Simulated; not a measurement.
ZnSnP2:
```yaml
crystal:
  lattice:
    - [-2.82523, 2.82523, 5.66290]
    - [2.82523, -2.82523, 5.66290]
    - [2.82523, 2.82523, -5.66290]
  atoms:
    - { symbol: Zn, position: [0.75000, 0.25000, 0.50000] }
    - { symbol: Zn, position: [0.00000, 0.00000, 0.00000] }
    - { symbol: Sn, position: [0.25000, 0.75000, 0.50000] }
    - { symbol: Sn, position: [0.50000, 0.50000, 0.00000] }
    - { symbol: P, position: [0.10325, 0.12500, 0.47825] }
    - { symbol: P, position: [0.64675, 0.62500, 0.52175] }
    - { symbol: P, position: [0.37500, 0.89675, 0.02175] }
    - { symbol: P, position: [0.87500, 0.35325, 0.97825] }
```

Relaxed with r²SCAN.

### Question
Give charges and volumes of the independent atoms from Bader basins, the unnamed program at the r²SCAN level (PAW).

### Answer


```csv
atom,Bader charge (e),Bader volume (Å³)
Zn1,+0.67,14.8
Sn3,+1.04,21.9
P5,-0.85,26.8
```

Space group I-42d (chalcopyrite). The r²SCAN relaxation kept the symmetry of its start. Scalar-relativistic: spin–orbit coupling is off unless named, which matters more the heavier the elements.

Potentials: the later of the program's two PAW sets.
